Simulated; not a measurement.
KBr:
```xyz
2
Lattice="0.0000 3.3528 3.3528 3.3528 0.0000 3.3528 3.3528 3.3528 0.0000" Properties=species:S:1:pos:R:3 pbc="T T T"
K      0.0000     0.0000     0.0000
Br     3.3528     3.3528     3.3528
```

Relaxed with PBE.

Problem. Give charges and volumes of the independent atoms from Bader basins, DFT-PBE with PAW potentials.

Solution. 

```json
[
 {"atom": "K1", "Bader charge (e)": "+0.83", "Bader volume (Å³)": "23.5"},
 {"atom": "Br2", "Bader charge (e)": "-0.83", "Bader volume (Å³)": "50.9"}
]
```

Space group Fm-3m (rock salt). The PBE relaxation kept the symmetry of its start; phonons on a q-mesh show no instability.

Potentials: the later of the program's two PAW sets.
